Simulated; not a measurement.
MgF2 (rutile, P4_2/mnm) at seven volumes, plane-wave PAW HSE06, shape and atoms relaxed at each. One row is withheld.

```tsv
V (Å³/atom)	P (GPa)	gap on the k-mesh (eV)
9.988	11.68	10.09
10.317	7.14	9.84
10.646	?	?
10.976	0.02	9.39
11.305	-2.73	9.18
11.634	-5.05	8.99
11.963	-6.97	8.81
```

Q: Fit the shown pressures and predict the withheld one.

A: P = (3/2)B₀(x^(7/2) − x^(5/2))[1 + (3/4)(B′ − 4)(x − 1)] with x = (V₀/V)^(2/3). Least squares on the six rows gives V₀ = 10.978 Å³/atom, B₀ = 99.2 GPa, B′ = 4.65. At V = 10.646, x = 1.0207 and P = 3.27 GPa. The run itself gave 3.29 GPa.

Q: Do the same for the gap.

A: A parabola in y = ln(V/V₀) gives E_g = 9.39 + (-7.1)y + (4)y² eV; at y = -0.0307 that is 9.61 eV. The run gave 9.61 eV.

The HSE06 relaxation kept the symmetry of its start.

Potentials: the earlier of the program's two PAW sets. The files were generated under PBE; for other functionals the program regenerates the frozen cores, and for LDA and PBEsol the local potential too.
